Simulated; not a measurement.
# GdIr3 (Pm-3m) under compression and expansion

```
Gd Ir
1.0
     4.05643    0.00000    0.00000
     0.00000    4.05643    0.00000
     0.00000    0.00000    4.05643
Gd Ir
1 3
Cartesian
  0.0000 0.0000 0.0000
  0.0000 2.0282 2.0282
  2.0282 2.0282 0.0000
  2.0282 0.0000 2.0282
```

The reference geometry is a structure from the Materials Project; nothing is relaxed.

Common settings: PBE, 8×8×8 k mesh, Fermi–Dirac smearing of 0.05 eV. PAW means the program on its default frozen-core files; LAPW is all-electron LAPW. Site moments are integrated in spheres about the atoms, whose radii differ between the methods. Start moments of the first PAW run (μB): Gd1 -7.

The cell shown is scaled evenly to other volumes, and every spin-polarised run starts from the same moments.

The search for lower states is left at its default.

```csv
V/V₀,Å³/atom,M PAW (μB/cell),M LAPW (μB/cell),"largest site moment, PAW (μB)",P PAW (GPa),P LAPW (GPa),"F − F(unpolarised), PAW (meV/atom)"
0.72,12.01,6.51,6.50,6.63,156.3,156.2,-1489
0.8,13.35,6.57,6.56,6.73,83.8,83.8,-1597
0.85,14.18,6.61,–,6.78,?,–,-1653
0.9,15.02,6.66,6.66,6.82,31.4,31.3,-1702
0.95,15.85,6.72,–,6.85,?,–,-1744
1,16.69,6.78,6.77,6.88,2.2,2.2,-1780
1.05,17.52,6.82,–,6.90,-7.1,–,?
1.1,18.36,6.86,–,6.91,-14.1,–,-1838
1.18,19.69,6.91,–,6.94,-21.7,–,-1872
```

Q: Fill in "P PAW (GPa)" for the row "0.85".

A: 53.7.

Q: Fill in "P PAW (GPa)" for the row "0.95".

A: 14.7.

Q: What belongs in the row "1.05", column "F − F(unpolarised), PAW (meV/atom)"?

A: -1811.

The moments survive down to the smallest volume, V/V₀ = 0.72 at 156 GPa, where the largest is 6.63 μB.

Q: Fit a third-order Birch–Murnaghan equation to the PAW pressures of the magnetic runs between 0.85 and 1.11 V₀. What are the zero-pressure volume and bulk modulus?

A: V = 16.87 Å³/atom (1.011 V₀), B = 204 GPa, B′ = 4.8, with a worst miss of 0.02 GPa. Cell shape and inner coordinates are held, so these aren't the relaxed crystal's values unless symmetry fixes them.

Without U a semilocal functional puts the f levels too near the Fermi level, which can change moments and the order of magnetic states; site and cell moments are spin moments.  Spin–orbit coupling is left out although heavy atoms are present. With open f shells a run can end in a state that isn't the lowest. None of this fixes the real material's magnetic order: only patterns that fit the cell were computed, at zero temperature, with a functional that can overstate moments.

Time and hardware: 22 timed runs behind this (inputs of 4 atoms) took 0.86 to 44 s of wall time each (median 3 s), on 2 threads of AMD EPYC 9R45 (Zen 5). Launch command: `dft run input.yaml --threads 2 --pin off --max-ram 6144MiB --backend cpu --events-out ev --progress --plain --runs-dir out`. The hosts were shared with other jobs. The program was a development build.
